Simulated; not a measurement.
Input file for the program:

Input:
```yaml
crystal:
  lattice:
    - [1.6204532365, 0.9355691123, 5.9724412642]
    - [-1.6204532365, 0.9355691123, 5.9724412642]
    - [0.0, -1.8711382246, 5.9724412642]
  atoms:
    - { symbol: Sc, position: [0.5, 0.5, 0.5] }
    - { symbol: Pt, position: [0.0, 0.0, 0.0] }
    - { symbol: N, position: [0.895465772, 0.895465772, 0.895465772] }
    - { symbol: N, position: [0.104534228, 0.104534228, 0.104534228] }
kpoints:
  mp_grid: { grid: [15, 15, 15] }
hamiltonian:
  xc: r2scan
  pseudopotentials: { paw: { folder: ./paw }, kind: paw }
scf:
  occupations: { method: gaussian, width: 0.05 }
relax:
  f_tol: 0.002
  max_steps: 60
  cell: { stress_tol: 0.015 }
output: { eigenvalues: true }
```

Output (shortened):

```
basis.fft_grid_basis auto: the FFT boxes are laid along the combinations [[1, 0, -1], [0, 1, -1], [0, 0, 1]] of the cell's own vectors, 3.241, 3.241 and 6.259 …
Pseudopotential: Sc, paw, valence charge 11
Pseudopotential: Pt, paw, valence charge 18
Pseudopotential: N, paw, valence charge 5
Functional definition: r2SCAN
Crystal: 4 atoms, lattice volume = 54.327 Å³
Basis set: ecut = 500 eV, 1371 PW (Γ), FFT grids on a1−a3, a2−a3, a3, exchange–correlation on 96×96×192 points (64 copies of the dense FFT grid, shifted against one another)
Bands: 24, of which v1, the nominal top of the filled ones, is band 20 counted from 1 (19 counted from 0)
Symmetry: 12 space group operations
Space group: R-3m (ITA 166), of the structure as read, at distance tolerance 3.8e-5 Å
k-points: 344 of 3375
SCF iter   1: F=—  HF=-15457.199910 eV  |F-HF|=—  |Δ(HF+E_count)|=         —  Δρ=2.16e-1  dr2=8.09e1  dr2_τ=3.29e0  ethr=3.10e-3  ⟨swp⟩=5.0  Hψ=29815  notcnv=0
preconditioner: auto → Kerker (q_TF=auto, 2.582 Å⁻¹)
SCF iter   2: F=—  HF=-15449.691556 eV  |F-HF|=—  |Δ(HF+E_count)|=    7.51e0  Δρ=6.88e-2  dr2=2.07e0  dr2_τ=2.96e0  ethr=3.10e-3  ⟨swp⟩=3.1  Hψ=20423  notcnv=0  defer=75
SCF iter   3: F=—  HF=-15449.886027 eV  |F-HF|=—  |Δ(HF+E_count)|=   1.94e-1  Δρ=3.43e-2  dr2=1.05e0  dr2_τ=2.18e-2  ethr=3.10e-3  ⟨swp⟩=2.5  Hψ=16454  notcnv=0  defer=81
SCF iter   4: F=—  HF=-15449.832709 eV  |F-HF|=—  |Δ(HF+E_count)|=   5.33e-2  Δρ=1.69e-2  dr2=3.54e-1  dr2_τ=1.65e-2  ethr=2.69e-3  ⟨swp⟩=2.8  Hψ=16914  notcnv=0  defer=77
SCF iter   5: F=—  HF=-15449.784212 eV  |F-HF|=—  |Δ(HF+E_count)|=   4.85e-2  Δρ=8.37e-3  dr2=1.44e-1  dr2_τ=2.79e-3  ethr=9.09e-4  ⟨swp⟩=2.5  Hψ=11654  notcnv=0  defer=77
SCF iter   6: F=—  HF=-15449.763136 eV  |F-HF|=—  |Δ(HF+E_count)|=   2.11e-2  Δρ=2.65e-3  dr2=8.78e-3  dr2_τ=3.29e-4  ethr=3.69e-4  ⟨swp⟩=2.8  Hψ=11747  notcnv=0  defer=76
SCF iter   7: F=—  HF=-15449.763244 eV  |F-HF|=—  |Δ(HF+E_count)|=   1.09e-4  Δρ=9.56e-4  dr2=4.73e-4  dr2_τ=4.77e-5  ethr=2.25e-5  ⟨swp⟩=2.5  Hψ=14331  notcnv=0  defer=70
SCF iter   8: F=—  HF=-15449.763284 eV  |F-HF|=—  |Δ(HF+E_count)|=   3.94e-5  Δρ=2.26e-4  dr2=3.62e-5  dr2_τ=1.01e-6  ethr=1.21e-6  ⟨swp⟩=2.3  Hψ=11236  notcnv=0  defer=69
SCF iter  10: F=-15449.763284 eV  HF=-15449.763284 eV  |F-HF|=3.40e-9  |Δ(HF+E_count)|=   2.68e-7  Δρ=9.05e-6  dr2=5.63e-8  dr2_τ=3.34e-9  ethr=2.56e-10  ⟨swp⟩=5.3  Hψ=42616  notcnv=0
SCF 1 converged in 10 iterations: F = -15449.763284 eV  dr2 = 5.63e-8
relax step   1: F+E_penalty+E_count = -15449.76328408 eV  Δ(F+E_penalty+E_count) = +0.000e0 eV  max|allowed force component| = 1.949e-2 eV/Å  Δτ_max = 0.0000 Å  P = -0.002 GPa  Ω = 54.327 Å³  (10 SCF iters, dr2 threshold 1.00e-7 eV, accepted)
Crystal: 4 atoms, lattice volume = 54.336 Å³
iter 1 solved again at ethr=1.62e-8 eV; its pass at ethr=3.10e-3 eV (dr2=6.30e-6 eV) is discarded
SCF iter   1: F=—  HF=-15449.763291 eV  |F-HF|=—  |Δ(HF+E_count)|=         —  Δρ=7.28e-5  dr2=6.10e-6  dr2_τ=8.54e-6  ethr=1.62e-8  ⟨swp⟩=1.0  Hψ=40198  notcnv=0
preconditioner: auto → Kerker (q_TF=auto, 2.582 Å⁻¹)
SCF iter   2: F=—  HF=-15449.763292 eV  |F-HF|=—  |Δ(HF+E_count)|=   1.54e-6  Δρ=4.25e-5  dr2=2.04e-6  dr2_τ=4.79e-8  ethr=1.56e-8  ⟨swp⟩=2.1  Hψ=9960  notcnv=0
SCF iter   3: F=—  HF=-15449.763292 eV  |F-HF|=—  |Δ(HF+E_count)|=   2.90e-7  Δρ=1.09e-5  dr2=2.00e-7  dr2_τ=1.92e-8  ethr=5.24e-9  ⟨swp⟩=2.3  Hψ=10462  notcnv=0
SCF iter   4: F=-15449.763292 eV  HF=-15449.763292 eV  |F-HF|=9.92e-9  |Δ(HF+E_count)|=   1.74e-8  Δρ=5.33e-6  dr2=2.60e-8  dr2_τ=1.22e-9  ethr=6.90e-11  ⟨swp⟩=3.2  Hψ=30277  notcnv=0
SCF 2 converged in 4 iterations: F = -15449.763292 eV  dr2 = 2.60e-8
relax step   2: F+E_penalty+E_count = -15449.76329217 eV  Δ(F+E_penalty+E_count) = -8.090e-6 eV  max|allowed force component| = 5.532e-3 eV/Å  Δτ_max = 0.0004 Å  P = -0.002 GPa  Ω = 54.336 Å³  energy of the carried Pulay correction = -3.822e-6 eV  (4 SCF …
Crystal: 4 atoms, lattice volume = 54.343 Å³
iter 1 solved again at ethr=7.38e-9 eV; its pass at ethr=3.10e-3 eV (dr2=2.88e-6 eV) is discarded
SCF iter   1: F=—  HF=-15449.763290 eV  |F-HF|=—  |Δ(HF+E_count)|=         —  Δρ=4.15e-5  dr2=2.81e-6  dr2_τ=1.61e-6  ethr=7.38e-9  ⟨swp⟩=2.0  Hψ=47020  notcnv=0
preconditioner: auto → Kerker (q_TF=auto, 2.582 Å⁻¹)
SCF iter   2: F=—  HF=-15449.763291 eV  |F-HF|=—  |Δ(HF+E_count)|=   1.43e-6  Δρ=2.39e-5  dr2=6.40e-7  dr2_τ=5.10e-8  ethr=7.20e-9  ⟨swp⟩=2.5  Hψ=12730  notcnv=0
SCF iter   3: F=—  HF=-15449.763291 eV  |F-HF|=—  |Δ(HF+E_count)|=   9.20e-8  Δρ=9.87e-6  dr2=2.71e-7  dr2_τ=1.49e-8  ethr=1.64e-9  ⟨swp⟩=2.0  Hψ=11188  notcnv=0
SCF iter   4: F=—  HF=-15449.763291 eV  |F-HF|=—  |Δ(HF+E_count)|=   3.27e-8  Δρ=6.31e-6  dr2=1.67e-8  dr2_τ=2.11e-9  ethr=6.95e-10  ⟨swp⟩=2.0  Hψ=10178  notcnv=0
SCF iter   5: F=—  HF=-15449.763291 eV  |F-HF|=—  |Δ(HF+E_count)|=   1.97e-9  Δρ=2.50e-6  dr2=7.60e-9  dr2_τ=5.27e-10  ethr=1.08e-11  ⟨swp⟩=4.3  Hψ=27322  notcnv=0
SCF iter   6: F=-15449.763291 eV  HF=-15449.763291 eV  |F-HF|=3.26e-10  |Δ(HF+E_count)|=  2.46e-10  Δρ=7.03e-7  dr2=6.41e-10  dr2_τ=2.12e-11  ethr=1.08e-11  ⟨swp⟩=4.0  Hψ=25747  notcnv=0
SCF 3 converged in 6 iterations: F = -15449.763291 eV  dr2 = 6.41e-10
relax step   3: F+E_penalty+E_count = -15449.76329095 eV  Δ(F+E_penalty+E_count) = +1.213e-6 eV  max|allowed force component| = 1.912e-4 eV/Å  Δτ_max = 0.0001 Å  P = -0.001 GPa  Ω = 54.343 Å³  energy of the carried Pulay correction = -6.538e-6 eV  (6 SCF …
Crystal: 4 atoms, lattice volume = 54.343 Å³
iter 1 solved again at ethr=1.85e-7 eV; its pass at ethr=3.10e-3 eV (dr2=7.22e-5 eV) is discarded
SCF iter   1: F=—  HF=-15449.763298 eV  |F-HF|=—  |Δ(HF+E_count)|=         —  Δρ=2.47e-6  dr2=3.59e-9  dr2_τ=7.25e-10  ethr=1.85e-7  ⟨swp⟩=3.0  Hψ=52196  notcnv=0
preconditioner: auto → Kerker (q_TF=auto, 2.582 Å⁻¹)
SCF iter   2: F=—  HF=-15449.763299 eV  |F-HF|=—  |Δ(HF+E_count)|=   1.35e-6  Δρ=1.96e-6  dr2=2.18e-9  dr2_τ=6.25e-10  ethr=9.22e-12  ⟨swp⟩=3.3  Hψ=17908  notcnv=0
SCF iter   3: F=—  HF=-15449.763299 eV  |F-HF|=—  |Δ(HF+E_count)|=  2.66e-10  Δρ=9.52e-7  dr2=6.37e-10  dr2_τ=5.14e-11  ethr=5.59e-12  ⟨swp⟩=2.1  Hψ=10393  notcnv=0
SCF iter   4: F=—  HF=-15449.763299 eV  |F-HF|=—  |Δ(HF+E_count)|=  6.00e-11  Δρ=4.25e-7  dr2=1.62e-10  dr2_τ=1.07e-11  ethr=1.63e-12  ⟨swp⟩=2.1  Hψ=9620  notcnv=0
SCF iter   5: F=—  HF=-15449.763299 eV  |F-HF|=—  |Δ(HF+E_count)|=  9.09e-12  Δρ=2.39e-7  dr2=4.39e-11  dr2_τ=4.67e-12  ethr=1.00e-12  ⟨swp⟩=2.1  Hψ=11418  notcnv=0
SCF iter   6: F=—  HF=-15449.763299 eV  |F-HF|=—  |Δ(HF+E_count)|=  7.28e-12  Δρ=1.00e-7  dr2=6.36e-12  dr2_τ=4.19e-13  ethr=1.00e-12  ⟨swp⟩=1.0  Hψ=8256  notcnv=0
SCF iter   7: F=-15449.763299 eV  HF=-15449.763299 eV  |F-HF|=1.46e-11  |Δ(HF+E_count)|=  7.28e-12  Δρ=7.10e-8  dr2=3.42e-12  dr2_τ=2.53e-13  ethr=1.00e-12  ⟨swp⟩=4.9  Hψ=28884  notcnv=0
SCF 4 converged in 7 iterations: F = -15449.763299 eV  dr2 = 3.42e-12
relax step   4: F+E_penalty+E_count = -15449.76329943 eV  Δ(F+E_penalty+E_count) = -8.477e-6 eV  max|allowed force component| = 1.958e-4 eV/Å  Δτ_max = 0.0000 Å  P = -0.001 GPa  Ω = 54.343 Å³  stress off target by 2.31e-3 GPa  SCF on the basis re-selected at …
basis re-selected at this cell: Δ(F+E_penalty+E_count) = -8.477e-6 eV, ΔP =  0.000 GPa vs the last step
the relaxation is at rest under the 12 symmetry operations that the run kept from its start: a minimum is not shown …
SCF converged after 7 iterations
Free energy (F): -15449.763299 eV
Harris-Foulkes:  -15449.763299 eV  (|F-HF|=1.46e-11)
Internal energy: -15449.757197 eV  (E = F + TS)
E sigma→0 (E₀):  -15449.760248 eV
Entropy (-TS):   -0.006102 eV (-1.526 meV/atom)
Fermi energy:    11.854037 eV
--- Per-component energies (eV) ---
  E_band       = -459.827465
  E_kinetic    = 1057.318451
  E_local      = -3188.745518  (includes V_loc(G=0)·N_el)
  E_nonlocal   = 414.639709
  E_hartree    = 1174.153603
  E_xc         = -418.098113
  E_vxc        = -578.874367  (∫ρ·V_xc dr)
  E_paw        = -10766.248236  (= ΣΔE_a)
  E_vpaw       = -549.542051  (= ΣTr[D̂ρ^β])
  E_aug_tail   = 0.000664  (compensation charges beyond the density's cutoff)
  E_vtau       = 37.068460  (kinetic-family band-sum trace: ∫τ·v_τ [+ j·A + Jᵃ·Aᵃ] dr)
  E_ewald      = -3722.248519
  E_core_change = -0.529238  (= ΣΔE_core)
  E_smearing   = -0.006102  (= −TS)
  E_closure    =  0.000000  (closes the sum)
  Σ components = -15449.763299   (vs F -15449.763299, Δ=0.00e0)
  [band-id]    e_kinetic+e_local+e_nonlocal+2·e_hartree+e_vxc+e_vpaw+e_augmentation_tail+e_vtau = -459.827447   (vs E_band -459.827465, Δ=1.81e-5)
--- Forces (eV/Å), atoms counted from 1 ---
  atom   1  Sc     0.00000000     0.00000000     0.00000000
  atom   2  Pt     0.00000000     0.00000000     0.00000000
  atom   3  N      0.00000000     0.00000000    -0.00019581
  atom   4  N      0.00000000     0.00000000     0.00019581
  max |Σ_I F_I| component: 9.25e-18 eV/Å
--- Stress (GPa, compression-positive) ---
       -0.002311       0.000000       0.000000
        0.000000      -0.002311       0.000000
        0.000000       0.000000       0.001957
  P = ⅓ Tr σ = -0.0009 GPa (-0.009 kbar)
--- Band table (eV; the first three rows and the last of 344) ---
  k-point 0: bands = ["-89.2724", "-43.3727", "-42.4510", "-42.4510", "-38.4234", "-16.2475", "-15.9058", "-15.9058", "-4.3503", "-2.0452", "4.6040", "6.4320", "7.2621", "7.2621", "8.8726", "8.8726", "10.3419", "11.0532", "11.0532", "11.1290", "11.1290", …
  k-point 1: bands = ["-89.2723", "-43.3725", "-42.4535", "-42.4517", "-38.4211", "-16.2423", "-15.9288", "-15.9101", "-4.3041", "-2.0611", "4.6514", "6.5286", "7.1736", "7.2674", "8.8373", "8.9276", "10.2313", "10.8463", "10.9727", "11.2135", "11.2984", …
  k-point 2: bands = ["-89.2721", "-43.3718", "-42.4605", "-42.4535", "-38.4144", "-16.2275", "-15.9930", "-15.9223", "-4.1725", "-2.1068", "4.7867", "6.8032", "6.9530", "7.2822", "8.7444", "9.0857", "9.9881", "10.5588", "10.6096", "11.4962", "11.5194", …
  k-point 343: bands = ["-89.2723", "-43.3725", "-42.4535", "-42.4517", "-38.4209", "-16.2470", "-15.9287", "-15.9102", "-3.4318", "-3.2929", "6.2771", "7.1039", "7.5744", "7.7400", "7.8008", "8.8302", "8.8895", "8.9944", "9.0875", "13.0525", "13.1392", …
--- Relaxed structure (3 steps of the walk, 3 accepted, 1 SCFs on fresh bases) ---
  F+E_penalty+E_count = -15449.76329943 eV   max|allowed force component| = 1.958e-4 eV/Å   (the final SCF, on the basis selected at the relaxed cell)
  cell:  # Å, volume = 54.3427 Å³
    - [1.6207304258657285, 0.9357291476573945, 5.972126060604376]
    - [-1.6207304258657285, 0.9357291476573945, 5.972126060604376]
    - [0.0, -1.8714582953147902, 5.972126060604376]
  atoms:
    - { symbol: Sc, position: [0.5, 0.5, 0.49999999999999994] }
    - { symbol: Pt, position: [0.0, 0.0, 0.0] }
    - { symbol: N, position: [0.8954933654029759, 0.8954933654029759, 0.8954933654029759] }
    - { symbol: N, position: [0.10450663459702422, 0.10450663459702422, 0.10450663459702422] }
```

Cost: about 3 core-minutes (a rough figure) on shared cores.

The start of the workflow was typed in or built on a structure type; neither database checked (COD, Materials Project) lists it. Its standing as an ambient phase is unchecked. The cell was relaxed with r²SCAN under the symmetry of its start; whether a distortion lowers the energy is not shown. The run is not spin-polarised. Spin–orbit coupling is left out wherever it is not named.

Potentials: the earlier of the program's two PAW sets. The files were generated under PBE; for other functionals the program regenerates the frozen cores, and for LDA and PBEsol the local potential too.

The program is a plane-wave DFT code.
